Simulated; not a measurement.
Ga3Ni2 (La2O3 or Ni2Al3 type, space group No. 164) at seven volumes, plane-wave PAW PBE, shape and atoms relaxed at each. One row is withheld.

```json
[
 {"V (Å³/atom)": "12.882", "P (GPa)": "14.65"},
 {"V (Å³/atom)": "13.307", "P (GPa)": "8.87"},
 {"V (Å³/atom)": "13.732", "P (GPa)": "?"},
 {"V (Å³/atom)": "14.156", "P (GPa)": "-0.01"},
 {"V (Å³/atom)": "14.581", "P (GPa)": "-3.37"},
 {"V (Å³/atom)": "15.006", "P (GPa)": "-6.15"},
 {"V (Å³/atom)": "15.431", "P (GPa)": "-8.44"}
]
```

Task: Fit the shown pressures and predict the withheld one.

Result: P = (3/2)B₀(x^(7/2) − x^(5/2))[1 + (3/4)(B′ − 4)(x − 1)] with x = (V₀/V)^(2/3). Least squares on the six rows gives V₀ = 14.155 Å³/atom, B₀ = 122 GPa, B′ = 5.13. At V = 13.732, x = 1.0204 and P = 4.00 GPa. The run itself gave 4.04 GPa.

Space group P-3m1 (La2O3 or Ni2Al3 type). The workflow started from an entry of the Crystallography Open Database (COD). Whether it is the stable phase at ambient conditions was not checked. Symmetry was held in the PBE relaxation; whether a distortion lowers the energy is not shown. The workflow began spin-polarised and lost its moments.

Potentials: the later of the program's two PAW sets.
